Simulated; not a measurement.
Values for one crystal, relaxed and computed with plane-wave PAW HSE06; other levels are named.

- Volume per atom: 36.39 Å³
- Band gap: 6.41 eV (direct)
- Gap with spin–orbit coupling: 6.34 eV (at the special points and the edges found without it)
- Valence-band maximum: at Γ
- Conduction-band minimum: at Γ
- Bulk modulus (Birch–Murnaghan fit): 15.5 GPa
- Pressure derivative B′: 5.1

**Question.** Pick the material that matches.
A) CuCl, zinc blende
B) NaCl, CsCl type
C) NaCl, rock salt
D) CsCl, CsCl type

**Answer.** D, CsCl, CsCl type

Space group Pm-3m (CsCl type). The cell was relaxed with HSE06 under the symmetry of its start. The hybrid was solved on a coarse mesh, the path and, where they were found, the r²SCAN edge points; its band edges are the extreme levels among these. Spin–orbit coupling is left out wherever it is not named.

Potentials: the earlier of the program's two PAW sets. The files were generated under PBE; for other functionals the program regenerates the frozen cores, and for LDA and PBEsol the local potential too.
